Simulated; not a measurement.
# MoS2: a ladder of calculations

Cell of run 1: an entry of the Crystallography Open Database (COD).

Space group P6_3/mmc (No. 194); a = 3.1690, c = 12.3240 Å, γ = 120.00°.

| site | Wyckoff | site symmetry | x | y | z |
| --- | --- | --- | --- | --- | --- |
| Mo | 2c | -6m2 | 0.3333 | 0.6667 | 0.2500 |
| S | 4f | 3m. | 0.3333 | 0.6667 | 0.6230 |

One atom of each set is listed.

Relaxed positions (PBE, cell held):

Mo (0.3333, 0.6667, 0.2500)
S (0.3333, 0.6667, 0.6233)

All runs are DFT with the program (plane waves and PAW, scalar-relativistic unless spin–orbit coupling is named, Γ-centred meshes, Fermi–Dirac smearing where given) in this cell. Start moments of run 1 as typed (μB): 2 on each Mo, none on the rest.

Run 1: PBE, parallel start moments, atoms as given; 420 eV, 11×11×3 k-points, smearing 0.02 eV.
Run 2: r2SCAN, parallel start moments, at the relaxed atoms; 500 eV, 11×11×3 k-points, smearing 0.02 eV.
Run 3: LDA, parallel start moments, at the relaxed atoms; 420 eV, 11×11×3 k-points, smearing 0.02 eV.

| run | Mo V_zz (η) | S V_zz (η) |
| --- | --- | --- |
| 1 | -7.53 (0.00) | -5.24 (0.00) |
| 2 | ? | ? |
| 3 | -7.73 (0.00) | -5.32 (0.00) |

V_zz in 10²¹ V/m².

Task: Estimate the row of run 2.

Result: Mo: -7.71 (0.00); S: -5.38 (0.00). It lies nearest to run 3, from whose tensors on these sites it differs by 0.06 at most (largest principal value of the difference, on S).

Without spin–orbit coupling (the program notes it for Mo) the gradients can shift by some per cent, and by up to a factor of two, as the program warns. In run 2 the program didn't check the stability of the electronic state in full, so a lower one may lie near. In runs 1, 2, 3 the start moments die out. In run 3 the atoms aren't at the calculated equilibrium (largest force 0.42 eV/Å). The cell isn't the equilibrium one in run 3 (calculated pressure -5 GPa), and the entry's cell may itself be off.

Cost: 3 timed runs behind this (inputs of 6 atoms) took 3.3 to 9.4 s of wall time each, on 4 threads of Intel Xeon 6975P-C (Granite Rapids). Launch command: `dft run input.yaml --threads 4 --pin off --max-ram 8192MiB --backend cpu --events-out ev --progress --plain --runs-dir out`. The hosts were shared, and the program was a development build.
